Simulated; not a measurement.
ReC:
```
CELL_PARAMETERS angstrom
      0.00000     2.15551     2.15551
      2.15551     0.00000     2.15551
      2.15551     2.15551     0.00000
ATOMIC_POSITIONS crystal
  Re 0.00000 0.00000 0.00000
  C  0.50000 0.50000 0.50000
```

Relaxed with PBEsol. Special points in fractions of this cell's reciprocal vectors: Γ (0.000, 0.000, 0.000); X (0.500, 0.000, 0.500); U (0.625, 0.250, 0.625); K (0.375, 0.375, 0.750); L (0.500, 0.500, 0.500); W (0.500, 0.250, 0.750).

List the band energies nearest the Fermi level at these points for PBEsol (plane waves, PAW).

In eV from the Fermi level; about four levels below and three above (degenerate sets whole), none deeper than 8.9 eV; … stands for higher levels left out; points with the same levels are listed once.

```json
[
 {"k": "Γ", "below": "-3.56 -3.56 -3.56 -1.92 -1.92", "above": "…"},
 {"k": "X", "below": "-6.03 -2.71 -2.71 -0.20", "above": "1.21 1.21 …"},
 {"k": "U", "below": "-7.52 -6.43 -5.41 -2.21", "above": "0.43 1.70 4.08"},
 {"k": "L", "below": "-7.20 -7.20", "above": "0.06 0.06 1.57"},
 {"k": "W", "below": "-6.61 -6.61 -0.06 -0.06", "above": "1.21 2.64 …"}
]
```

Space group Fm-3m (rock salt). The start of the workflow was typed in or built on a structure type; neither database checked (COD, Materials Project) lists it. Whether it is the stable phase at ambient conditions was not checked. The PBEsol relaxation kept the symmetry of its start. At this level the phase is mechanically unstable. The run is not spin-polarised. Its formation energy is positive at this level, so the cell may be metastable or incomplete. Spin–orbit coupling is left out wherever it is not named.

Potentials: the earlier of the program's two PAW sets. The files were generated under PBE; for other functionals the program regenerates the frozen cores, and for LDA and PBEsol the local potential too.
